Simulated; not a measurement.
Starting cell, ZrS2 (CdI2 type):

```
CELL_PARAMETERS angstrom
      3.67430     0.00000     0.00000
     -1.83715     3.18204     0.00000
      0.00000     0.00000     5.86030
ATOMIC_POSITIONS crystal
  Zr 0.00000 0.00000 0.00000
  S  0.33333 0.66667 0.24615
  S  0.66667 0.33333 0.75385
```

Two-dimensional scan of atom 3 (S, nearest neighbour Zr at 2.565 Å; its periodic images, 3.7 Å or more away, move with it): u runs along (1.000, 0.000, 0.000), v along (0.000, 1.000, 0.000) (Cartesian). Cell and other atoms are fixed.

Level of theory: r2SCAN+rVV10 (plane waves to 500 eV, PAW, scalar-relativistic). k mesh 8×8×5 (Γ-centred), Fermi-Dirac smearing 0.05 eV. Energies are smeared free energies. Points where atoms come too close for the PAW data are left out (x in tables, blank in figures). ZrS2 is run without spin polarisation. ZrS2 was relaxed with its symmetry unable to fall. The zero of ΔE is the undisplaced structure. Axes are in Å.

Give the computed ΔE (meV/cell) at all points of the grid u = -0.640, -0.427, -0.213, 0.000, 0.213, 0.427, 0.640 by v = -0.640, -0.427, -0.213, 0.000, 0.213, 0.427, 0.640.

ΔE (meV/cell), with u across and v down:

```tsv
v \ u	-0.640	-0.427	-0.213	0.000	0.213	0.427	0.640
-0.640	x	x	870	591	870	x	x
-0.427	x	1255	539	313	539	1255	x
-0.213	x	781	258	92	258	781	x
0.000	1071	455	110	0	110	455	1071
0.213	731	380	187	127	187	380	731
0.427	774	656	612	603	612	656	774
0.640	1271	1417	x	x	x	1417	1271
```

(A displaced cell: forces are minus the slopes of the energy, force constants its curvatures, and phonons follow from these.)
